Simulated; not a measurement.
**K$_{2}$BiAuBr$_{6}$ (Fm-3m), zone-centre modes**

Theory: DFT PBE, scalar-relativistic, plane waves, PAW. Settings: plane waves to 420 eV, k-mesh 6×6×6 (Γ-centred), Gaussian smearing 0.03 eV. Spin–orbit coupling is left out, which can shift energies with elements as heavy as these. No spin polarisation.

The undisturbed cell (relaxed at this level; it needn't be the usual structure):

```
K Bi Au Br
1.0
     0.00000    5.67361    5.67361
     5.67361    0.00000    5.67361
     5.67361    5.67361    0.00000
K Bi Au Br
2 1 1 6
Direct
  0.75000 0.75000 0.75000
  0.25000 0.25000 0.25000
  0.00000 0.00000 0.00000
  0.50000 0.50000 0.50000
  0.74631 0.25369 0.25369
  0.25369 0.25369 0.74631
  0.25369 0.74631 0.74631
  0.25369 0.74631 0.25369
  0.74631 0.25369 0.74631
  0.74631 0.74631 0.25369
```


**Question.** At this geometry, is the structure stable against these modes?

**Answer.** No: 9 modes are unstable, the strongest at 40i cm⁻¹.

**Question.** List the wavenumbers in cm⁻¹.

**Answer.** 40i, 40i, 40i, 38i, 38i, 38i, 35i, 35i, 35i, 0, 0, 0, 23, 23, 23, 46, 46, 46, 65, 65, 65, 83, 83, 83, 111, 111, 133, 133, 133, 165.

Cost: 1 run of about 13 core-minutes, on Arm Neoverse V2 (shared hosts).